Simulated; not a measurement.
Fe3Pt:
```yaml
crystal:
  lattice:
    - [3.66693, 0.00000, 0.00000]
    - [0.00000, 3.66693, 0.00000]
    - [0.00000, 0.00000, 3.66693]
  atoms:
    - { symbol: Fe, position: [0.00000, 0.50000, 0.50000] }
    - { symbol: Fe, position: [0.50000, 0.00000, 0.50000] }
    - { symbol: Fe, position: [0.50000, 0.50000, 0.00000] }
    - { symbol: Pt, position: [0.00000, 0.00000, 0.00000] }
```
The run is spin-polarised.

This is the PBEsol-relaxed structure.

Task: All from DFT-PBEsol with PAW potentials, unless another level is named. Predict the magnetic order.

Result: ferromagnetic.

Space group Pm-3m (Cu3Au type). The first step of the workflow began from a Materials Project structure, measured or hypothetical; the Crystallography Open Database files this formula in space group No. 221, but the cells were not matched. Its standing as an ambient phase is unchecked. The PBEsol relaxation kept the symmetry of its start; whether a distortion lowers the energy is not shown. Magnetic state: ferromagnetic, chosen from 4 collinear starts compared on coarse meshes (ties went to the first, and starts can fall back to one state), not a proven ground state. Spin–orbit coupling is left out wherever it is not named.

Potentials: the later of the program's two PAW sets.
